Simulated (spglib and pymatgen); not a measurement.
# MoN: one structure

The cell below is in an arbitrary setting: basis, origin, orientation and order of atoms are not standard.

```xyz
8
Lattice="-0.2336 11.3172 5.1132 -1.3385 -1.8660 1.6870 2.8806 -10.4709 -4.4834" Properties=species:S:1:pos:R:3 pbc="T T T"
Mo     1.2924    -3.3381     1.2093
Mo     0.5214     2.8303     2.6075
Mo    -0.5334     4.9816     4.1501
Mo     1.5762     0.6791     1.0649
N      2.5892    -8.6140    -3.5976
N      1.8081    -3.4074    -0.8647
N      1.5778    -6.5514    -2.1185
N      0.7968    -1.3448     0.6143
```

Find the space group, the conventional cell and the occupied Wyckoff positions.

Hexagonal, point group 6/mmm, Pearson symbol hP8; the primitive cell holds 8 atoms. Sites, in one of the equivalent choices of origin:

Space group P6₃/mmc (No. 194); a = 2.8495 Å, b = 2.8495 Å, c = 11.3982 Å, α = 90.00°, β = 90.00°, γ = 120.00°

```
atom  site  symmetry       x       y       z
----  ----  --------  ------  ------  ------
Mo      2b      -6m2  0.0000  0.0000  0.2500
Mo      2a      -3m.  0.0000  0.0000  0.0000
N       4f       3m.  0.3333  0.6667  0.1302
```

The structure is the DFT-relaxed one (GGA, GGA+U or r2SCAN) of Materials Project entry mp-1078389. Analysis: spglib and pymatgen, 0.01 Å.
